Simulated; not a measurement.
Input:

NbN (rock salt)

```xyz
2
Lattice="0.0000 2.1900 2.1900 2.1900 0.0000 2.1900 2.1900 2.1900 0.0000" Properties=species:S:1:pos:R:3 pbc="T T T"
N      0.0000     0.0000     0.0000
Nb     2.1900     2.1900     2.1900
```

Scan: atom 2 (Nb, nearest neighbour N at 2.190 Å; its periodic images, 3.1 Å or more away, move with it) is displaced along Cartesian [111], direction (0.577, 0.577, 0.577) in Cartesian axes, by s. The other atoms stay.

Calculation: PBEsol (plane waves to 420 eV, PAW, scalar-relativistic). k mesh 15×15×15 (Γ-centred), Fermi-Dirac smearing 0.05 eV. Energies are smeared free energies. With partly filled bands, energies and forces of such displacements shift with the k mesh and the smearing. NbN is run without spin polarisation. NbN was relaxed with its symmetry unable to fall. The PAW data are the program's earlier set. This is a high-temperature form of NbN. The zero of ΔE is the undisplaced structure.

The scan covers s from -0.440 to 0.440 Å in 11 points.

Problem. Is the energy the same for equal positive and negative displacements?

Solution. Even: the same for both signs. With its periodic images moving along, the atom's site symmetry in this cell is m-3m.

Problem. What is the energy change at s = 0.440 Å?

Solution. 857 meV/cell.

Problem. What force acts on the atom along the line at s = -0.440 Å?

Solution. 3.97 eV/Å.

Problem. What is the force constant k = d²E/ds² of this move at s = 0?

Solution. 7.46 eV/Å².

Problem. With two atoms in the cell this is the zone-centre optical mode. What wavenumber follows?

Solution. 408 cm⁻¹.

(For displaced atoms, the force is minus the slope of the energy, and its curvature is a force constant, which sets phonon frequencies.)
